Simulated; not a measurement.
A starting guess for Sc2GeB2:

```
CELL_PARAMETERS angstrom
      3.07879     0.00000     0.00000
     -1.53940     2.66631     0.00000
      0.00000     0.00000     7.93450
ATOMIC_POSITIONS crystal
  Sc 0.33333 0.66667 0.69940
  Sc 0.33333 0.66667 0.30060
  Ge 0.00000 0.00000 0.00000
  B  0.00000 0.00000 0.50000
  B  0.66667 0.33333 0.50000
```

Question: What pressure and largest force component does PBE in a plane-wave PAW code find here?

Answer: 13.2 GPa and 2.33 eV/Å.

Question: Cell and atoms are relaxed under the start's symmetry. What changes?

Answer: The volume grows by 6.0 % and the energy changes by -87 meV/atom; space group P-6m2. Structure at the end of this first relaxation, on a coarse k-mesh:
```
CELL_PARAMETERS angstrom
      3.17805     0.00000     0.00000
     -1.58902     2.75227     0.00000
      0.00000     0.00000     7.89682
ATOMIC_POSITIONS crystal
  Sc 0.33333 0.66667 0.71615
  Sc 0.33333 0.66667 0.28385
  Ge 0.00000 0.00000 0.00000
  B  0.00000 0.00000 0.50000
  B  0.66667 0.33333 0.50000
```

The start of the workflow was typed in or built on a structure type; neither database checked (COD, Materials Project) lists it. Whether it is the stable phase at ambient conditions was not checked. The PBE relaxation kept the symmetry of its start; its stability against distortions is not shown here. No spin polarisation was allowed.

Potentials: the earlier of the program's two PAW sets.
